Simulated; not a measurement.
# Computed properties of Si

Si:
```xyz
12
Lattice="1.9119 -5.3480 0.0000 1.9119 5.3480 0.0000 0.0000 0.0000 12.6518" Properties=species:S:1:pos:R:3 pbc="T T T"
Si     1.9119    -2.7491     5.6313
Si     1.9119     2.7491     7.0205
Si     1.9119     2.7491    11.9572
Si     1.9119    -2.7491     0.6946
Si     1.9119     0.7623     8.3148
Si     1.9119    -0.7623     4.3370
Si     1.9119    -0.7623     1.9889
Si     1.9119     0.7623    10.6629
Si     1.9119    -5.0398     5.1792
Si     1.9119     5.0398     7.4726
Si     1.9119     5.0398    11.5051
Si     1.9119    -5.0398     1.1467
```

Space group Cmcm (No. 63); conventional cell a = 3.824 Å, b = 10.696 Å, c = 12.652 Å, α = β = γ = 90.00°.

Method: DFT-PBEsol with PAW potentials. Geometry: relaxed at this level of theory. Other levels are named where they apply.

Cell and energy:

```json
{
  "volume_per_atom": "21.56 Å³",
  "density": "2.16 g/cm³"
}
```

Electronic structure:

```json
{
  "band_gap": "0.39 eV (indirect)",
  "valence_band_maximum": "at Y (k = 0.500, 0.500, 0.000 in fractions of the reciprocal vectors)",
  "conduction_band_minimum": "on the Γ–Y line, 76 % of the way from Γ (k = 0.380, -0.380, 0.000 in fractions of the reciprocal vectors) (2 equivalent valleys)",
  "smallest_direct_gap_on_the_standard_path": "0.48 eV",
  "electron_effective_mass": "0.13, 0.32, 2.4 mₑ (principal values)",
  "hole_effective_mass": "0.14, 0.42, 2.0 mₑ (principal values)",
  "HSE06 gap on the PBEsol cell": "1.03 eV"
}
```

Mechanics:

```json
{
 "Bulk modulus (Birch–Murnaghan fit)": "80.5 GPa",
 "Pressure derivative B′": "4.2",
 "Elastic constants (relaxed ions, GPa)": "C11 = 158, C22 = 196, C33 = 140, C12 = 39.7, C13 = 38.9, C23 = 45.2, C44 = 33.6, C55 = 36.8, C66 = 47.0",
 "mechanical_stability": "stable (all eigenvalues of C positive)",
 "hill_bulk_and_shear_moduli": "81.7 and 46.5 GPa",
 "Young's modulus": "117 GPa",
 "Poisson's ratio": "0.26",
 "debye_temperature_from_the_elastic_constants": "551 K"
}
```

Dielectric response:

```json
{
  "Electronic dielectric constant ε∞ (DFPT)": "13.0 (xx), 14.9 (yy), 11.4 (zz)"
}
```

Phonons:

```json
{
  "highest_zone_centre_frequency": "65.5 meV",
  "zone_centre_stability": "no imaginary mode at Γ",
  "dynamical_stability_on_the_path": "stable (no imaginary branch)",
  "zero_point_energy": "59.4 meV/atom",
  "Vibrational entropy at 300 K": "20.4 J/(K·mol of atoms)"
}
```

The workflow started from a Materials Project entry (that database holds measured and hypothetical structures alike); the Crystallography Open Database copy checked does not list it. It is not the phase usual at ambient conditions (space group No. 227). The PBEsol relaxation kept the symmetry of its start.

Potentials: the earlier of the program's two PAW sets. The files were generated under PBE; for other functionals the program regenerates the frozen cores, and for LDA and PBEsol the local potential too.
